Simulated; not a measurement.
A starting guess for Bi2S3:

```
CELL_PARAMETERS angstrom
      4.51547     0.00000     0.00000
     -2.25774     3.91052     0.00000
      0.00000     0.00000     7.03579
ATOMIC_POSITIONS crystal
  Bi 0.33333 0.66667 0.24670
  Bi 0.66667 0.33333 0.75330
  S  0.00000 0.00000 0.00000
  S  0.33333 0.66667 0.64700
  S  0.66667 0.33333 0.35300
```

**Question.** What pressure and largest force component does the unnamed program at the PBE level (PAW) find here?

**Answer.** 3.7 GPa and 0.71 eV/Å.

**Question.** Cell and atoms are relaxed under the start's symmetry. What changes?

**Answer.** The volume grows by 19.1 % and the energy changes by -140 meV/atom; space group P-3m1. Structure at the end of this first relaxation, on a coarse k-mesh:
```
CELL_PARAMETERS angstrom
      4.05394     0.00000     0.00000
     -2.02697     3.51082     0.00000
      0.00000     0.00000    10.39901
ATOMIC_POSITIONS crystal
  Bi 0.33333 0.66667 0.18054
  Bi 0.66667 0.33333 0.81946
  S  0.00000 0.00000 0.00000
  S  0.33333 0.66667 0.68115
  S  0.66667 0.33333 0.31885
```

A made-up cell: these elements were put on the sites of a structure type; neither database checked (COD, Materials Project) lists it. COD files the formula under space group No. 62, so this cell is another polymorph or a model. Whether it is the stable phase at ambient conditions was not checked. The PBE relaxation kept the symmetry of its start; whether a distortion lowers the energy is not shown. The relaxed cell consists of S–Bi–S–Bi–S layers with a van der Waals gap between them. PBE was run without a dispersion correction and tends to make such gaps too wide, so c and the volume are probably too large. Spin–orbit coupling is left out wherever it is not named.

Potentials: the later of the program's two PAW sets.
